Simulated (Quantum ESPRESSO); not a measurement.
KCdF₃, space group P4/mmm (No. 123):

```
CdKF3
1.0
    4.42591     0.00000     0.00000
    0.00000     4.42591     0.00000
    0.00000     0.00000     4.29445
K Cd F
1 1 3
Cartesian
  0.00000   0.00000   0.00000
  2.21296   2.21296   2.14722
  0.00000   2.21296   2.14722
  2.21296   0.00000   2.14722
  2.21296   2.21296   0.00000
```
The cell was made here from a computed Materials Project entry: strained by -2 % along the cube axis and by +1 % across it, atoms relaxed (PBE without dispersion, pw.x of a modified build of Quantum ESPRESSO, symmetry kept). The parent is KCdF3 in Pm-3m; whether this form has been observed was not checked. Stability against distortions was not tested.

```csv
site,Wyckoff letter,site symmetry
K,a,4/mmm
Cd,d,4/mmm
F1,e,mmm
F2,c,4/mmm
```

Cores are frozen. Against all-electron runs on small test molecules, this scheme's |Vzz| missed by −6 to +4 % (−29 % in KF) on F. Cd had no test against all-electron runs.

**Question.** Where does symmetry force the field gradient to vanish or to be axial, and what does the PAW reconstruction of the field gradient on a scalar-relativistic PBE ground state (Quantum ESPRESSO, JTH datasets) give?

**Answer.** 
```csv
site,by symmetry,Vzz (a.u.),η_Q
K,"axial, η = 0 (an axis of order 3 or more)",under 0.02,–
Cd,"axial, η = 0 (an axis of order 3 or more)",-0.308,0.00
F1,η is free,0.833,0.03
F2,"axial, η = 0 (an axis of order 3 or more)",0.924,0.00
```
